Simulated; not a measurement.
InAs:
```yaml
crystal:
  lattice:
    - [0.00000, 2.82585, 2.82585]
    - [2.82585, 0.00000, 2.82585]
    - [2.82585, 2.82585, 0.00000]
  atoms:
    - { symbol: In, position: [0.50000, 0.50000, 0.50000] }
    - { symbol: As, position: [0.00000, 0.00000, 0.00000] }
```

Relaxed with PBEsol.

Task: Decompose the optical modes at the zone centre into irreducible representations, and say which are infrared and Raman allowed.

Result: Point group m-3m: Γ_opt = T1u. Infrared: T1u. Raman: none.

Task: Assign frequencies (DFPT, PBEsol in a plane-wave PAW code).

Result: T1u 122 cm⁻¹.

Space group Fm-3m (rock salt). The first step of the workflow began from a Materials Project structure, measured or hypothetical; the Crystallography Open Database copy checked does not list it. It is not the phase usual at ambient conditions (space group No. 216). The PBEsol relaxation kept the symmetry of its start; of distortions, only those at the zone centre were tested. As this level gives no gap, phonon frequencies hold no LO–TO term and depend on the k-mesh and smearing (Fermi–Dirac, 0.1 eV here).

Potentials: the later of the program's two PAW sets.
